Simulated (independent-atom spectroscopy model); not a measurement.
**Microprobe k-ratios of Cs₃Tl₂Cl₉**

Material: Cs₃Tl₂Cl₉, density 4.18 g/cm³ (from a DFT-relaxed cell). Simulated microprobe data: single-scattering Monte Carlo (8000 tracks, Dirac elastic cross sections, Joy-Luo stopping), k-ratios against notional pure-element standards, absorption on the way out, no fluorescence or Coster-Kronig feeding. H to Be give no line.

Beam 25 keV at normal incidence, take-off angle 52.5°.

```
 line  mass share (%)  k-ratio  k / mass fraction  escaping fraction  mean depth (nm)
Cs Lα            35.4    0.292               0.83               0.74              920
Tl Mα            36.3    0.316               0.87               0.63              990
Cl Kα            28.3    0.204               0.72               0.56              980
```

Run: 0.79 s of CPU time on 1 thread of Intel(R) Xeon(R) Processor @ 2.60GHz (shared host), peak memory 0.87 GiB. The time includes the standards where they had not yet been cached.
